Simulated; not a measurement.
## Property card for Ga₃Mo

Ga3Mo:
```xyz
4
Lattice="-1.8721 1.8721 4.2209 1.8721 -1.8721 4.2209 1.8721 1.8721 -4.2209" Properties=species:S:1:pos:R:3 pbc="T T T"
Ga     0.0000     0.0000     4.2209
Ga     0.0000     1.8721     2.1105
Ga     1.8721     0.0000     2.1105
Mo     0.0000     0.0000     0.0000
```

Space group I4/mmm (No. 139); conventional cell a = b = 3.744 Å, c = 8.442 Å, α = β = γ = 90.00°.

Method: PBEsol in a plane-wave PAW code. Structure relaxed to zero pressure with the same functional. Other levels are named where they apply.

### Cell and energy

```
Property                                                       Value
-----------------------------------------------------  -------------
Volume per atom                                             14.79 Å³
Density                                                   8.56 g/cm³
Formation energy from the elements (no fitted shifts)  -0.10 eV/atom
```

### Electronic structure

```
Item                                                                         Value
------------------------------------  --------------------------------------------
Electronic character                                             metallic (no gap)
Density of states at the Fermi level  0.77 states/eV per atom (mean over ±0.08 eV)
Gap with spin–orbit coupling                                       none (metallic)
```

### Mechanics

```
Quantity                              Value
----------------------------------  -------
Bulk modulus (Birch–Murnaghan fit)  147 GPa
Pressure derivative B′                  4.8
```

### Phonons

```
Item                                           Result
-----------------------------  ----------------------
Highest zone-centre frequency                225 cm⁻¹
Zone-centre stability          no imaginary mode at Γ
```

A made-up cell: these elements were put on the sites of a structure type; neither database checked (COD, Materials Project) lists it. Its standing as an ambient phase is unchecked. Symmetry was held in the PBEsol relaxation. No spin polarisation was allowed. As this level gives no gap, phonon frequencies hold no LO–TO term and depend on the k-mesh and smearing (Fermi–Dirac, 0.1 eV here). Axis ratios of metals converge slowly with the k-mesh, so a and c are less sure than the volume. The references are the lowest solids computed at this level, not always the standard phases. Scalar-relativistic: spin–orbit coupling is off unless named, which matters more the heavier the elements.

Potentials: the earlier of the program's two PAW sets. The files were generated under PBE; for other functionals the program regenerates the frozen cores, and for LDA and PBEsol the local potential too.
